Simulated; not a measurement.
HfO$_{2}$:
```
CELL_PARAMETERS angstrom
      5.04641     0.00000     0.00000
      0.00000     9.98273     0.00000
      0.00000     0.00000     5.21867
ATOMIC_POSITIONS crystal
  Hf 0.75422 0.11530 0.46431
  Hf 0.24578 0.88470 0.53569
  Hf 0.74578 0.88470 0.96431
  Hf 0.25422 0.11530 0.03569
  Hf 0.25422 0.38470 0.53569
  Hf 0.74578 0.61530 0.46431
  Hf 0.24578 0.61530 0.03569
  Hf 0.75422 0.38470 0.96431
  O  0.99747 0.47678 0.26159
  O  0.00253 0.52322 0.73841
  O  0.50253 0.52322 0.76159
  O  0.49747 0.47678 0.23841
  O  0.49747 0.02322 0.73841
  O  0.50253 0.97678 0.26159
  O  0.00253 0.97678 0.23841
  O  0.99747 0.02322 0.76159
  O  0.62779 0.29035 0.62493
  O  0.37221 0.70965 0.37507
  O  0.87221 0.70965 0.12493
  O  0.12779 0.29035 0.87507
  O  0.12779 0.20965 0.37507
  O  0.87221 0.79035 0.62493
  O  0.37221 0.79035 0.87507
  O  0.62779 0.20965 0.12493
```

Relaxed with PBEsol. Special points in fractions of this cell's reciprocal vectors: Γ (0.000, 0.000, 0.000); X (0.500, 0.000, 0.000); S (0.500, 0.500, 0.000); Y (0.000, 0.500, 0.000); Z (0.000, 0.000, 0.500); U (0.500, 0.000, 0.500); R (0.500, 0.500, 0.500); T (0.000, 0.500, 0.500).

Q: List the band energies nearest the valence-band maximum at these points for PBEsol (plane waves, PAW).

A: In eV from the valence-band maximum; about four levels below and three above (degenerate sets whole), none deeper than 8.9 eV; points with the same levels are listed once.

```tsv
k	below	above
Γ	-0.17 -0.12 -0.04 0.00	4.48 4.92 5.01
X	-0.19 -0.19 -0.16 -0.16	4.35 4.35 5.04 5.04
S	-0.23 -0.23 -0.23 -0.23	4.64 4.64 4.64 4.64
Y	-0.11 -0.11 -0.06 -0.06	4.76 4.76 4.81 4.81
Z	-0.40 -0.40 -0.22 -0.22	4.81 4.81 5.19 5.19
U	-0.46 -0.46 -0.46 -0.46	4.66 4.66 4.66 4.66
R	-0.62 -0.62 -0.62 -0.62	4.84 4.84 4.84 4.84
T	-0.37 -0.37 -0.37 -0.37	4.87 4.87 4.87 4.87
```

Space group Pbca. The workflow started from a Materials Project entry (that database holds measured and hypothetical structures alike); the Crystallography Open Database files this formula in space group No. 61, but the cells were not matched. It is not the phase usual at ambient conditions (space group No. 14, 29). Symmetry was held in the PBEsol relaxation; whether a distortion lowers the energy is not shown. The run is not spin-polarised. Spin–orbit coupling is left out wherever it is not named.

Potentials: the earlier of the program's two PAW sets. The files were generated under PBE; for other functionals the program regenerates the frozen cores, and for LDA and PBEsol the local potential too.
